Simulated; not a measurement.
Starting cell, SiO2 (space group Fd-3m):

```
SiO2
1.0
    0.00000     3.70063     3.70063
    3.70063     0.00000     3.70063
    3.70063     3.70063     0.00000
Si O
2 4
Direct
  0.75000   0.75000   0.75000
  0.50000   0.50000   0.50000
  0.62500   0.62500   0.12500
  0.62500   0.12500   0.62500
  0.62500   0.62500   0.62500
  0.12500   0.62500   0.62500
```

In each cell atom 5 (O, nearest neighbour Si at 1.602 Å; its periodic images, 5.2 Å or more away, move with it) moves by s·(0.000, 0.000, 1.000) (along Cartesian z), the rest being held.

The numbers are results of r2SCAN (plane waves to 500 eV, PAW, scalar-relativistic), not measurements. k mesh 6×6×6 (Γ-centred), Fermi-Dirac smearing 0.05 eV. The energy includes the smearing's −TS. Compression counts positive. F∥ is the force on the atom along that direction. F⊥ is the part of the force across the line. SiO2 was relaxed with its symmetry unable to fall. This is a high-temperature form of SiO2. ΔE is measured from the undisplaced structure.

| s (Å) | ΔE (eV/cell) | P (GPa) | |F⊥| (eV/Å) | F∥ (eV/Å) |
|---|---|---|---|---|
| -0.480 | 2.688 | 8.1 | 16.369 | 10.182 |
| -0.384 | 1.775 | 5.5 | 12.589 | 8.769 |
| -0.288 | 1.019 | 3.2 | 9.037 | 6.901 |
| -0.192 | 0.459 | 1.5 | 5.790 | 4.735 |
| -0.096 | 0.116 | 0.4 | 2.816 | 2.403 |
| 0.000 | 0.000 | 0.0 | 0.000 | 0.000 |
| 0.096 | 0.116 | 0.4 | 2.816 | -2.403 |
| 0.192 | 0.459 | 1.5 | 5.790 | -4.735 |
| 0.288 | 1.019 | 3.2 | 9.037 | -6.901 |
| 0.384 | 1.775 | 5.5 | 12.589 | -8.769 |
| 0.480 | 2.688 | 8.1 | 16.369 | -10.182 |

Key numbers:

```
Quantity                                                                                                                                               Value
--------------------------------------------------------  --------------------------------------------------------------------------------------------------
Energy at s = 0.480 Å                                                                                                                          2688 meV/cell
Force along the line at s = -0.480 Å                                                                                                               10.2 eV/Å
Symmetry of the curve                                                                                                          even: the same for both signs
Shape of the curve                                                                            a single well with its minimum at or next to zero displacement
Force constant k = d²E/ds² at s = 0 (finite differences)                                                                                          25.2 eV/Å²
Harmonic estimate at the end of the scan                  ½ks² = 2897 meV/cell against the computed 2688 meV/cell, so the well is softer than harmonic there
```

(A displaced cell: forces are minus the slopes of the energy, force constants its curvatures, and phonons follow from these.)
